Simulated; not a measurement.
Input:

NbRu:
Space group P4/mmm (No. 123); a = b = 3.058 Å, c = 3.418 Å, α = β = γ = 90.00°

```tsv
atom	site	symmetry	x	y	z
Nb	1a	4/mmm	0.0000	0.0000	0.0000
Ru	1d	4/mmm	0.5000	0.5000	0.5000
```

This is the PBE-relaxed structure.

All from PBE (plane waves, PAW), unless another level is named. Estimate the density of states at the Fermi level.

1.3 states/eV per atom (mean over ±0.08 eV).

Next, the formation energy from the elements (no fitted shifts)?

-0.19 eV/atom.

The first step of the workflow began from a Materials Project structure, measured or hypothetical; the Crystallography Open Database files this formula in space group No. 123, but the cells were not matched. Whether it is the stable phase at ambient conditions was not checked. The PBE relaxation kept the symmetry of its start; whether a distortion lowers the energy is not shown. The run is not spin-polarised. Axis ratios of metals converge slowly with the k-mesh, so a and c are less sure than the volume. The references are the lowest solids computed at this level, not always the standard phases. Scalar-relativistic: spin–orbit coupling is off unless named, which matters more the heavier the elements.

Potentials: the later of the program's two PAW sets.
